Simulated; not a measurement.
# Two-dimensional W$_{2}$CTe$_{2}$, first-principles data

W₂CTe₂:
```xyz
5
Lattice="3.2508 0.0000 0.0000 -1.6254 2.8153 0.0000 0.0000 0.0000 39.0000" Properties=species:S:1:pos:R:3 pbc="T T F"
Te     0.0000     0.0000    16.3116
W      1.6254     0.9384    18.3315
C      0.0000     0.0000    19.5000
W      0.0000     1.8769    20.6685
Te     0.0000     0.0000    22.6884
```
The layer is periodic in x and y and isolated along z.

Method: r²SCAN+D4 in a plane-wave PAW code. Lattice and atoms are relaxed at this level; other levels are named.

### Structure

```
Quantity                                     Value
-------------------------------------  -----------
In-plane lattice                       a = 3.251 Å
Distance between the outermost nuclei       6.38 Å
```

### Electronic structure

```
Item                            Result
----------------------------  --------
Electronic character          metallic
Work function                  3.67 eV
Gap with spin–orbit coupling      none
```

Space group P-3m1 (M2XT2 MXene (hcp sites)-type). The layer was typed in or built on a layer type; whether it exists free-standing was not checked. Symmetry was held in the r²SCAN+D4 relaxation; its stability against distortions is not shown here. No spin polarisation was allowed. Scalar-relativistic: spin–orbit coupling is off unless named, which matters more the heavier the elements.

Potentials: the later of the program's two PAW sets.
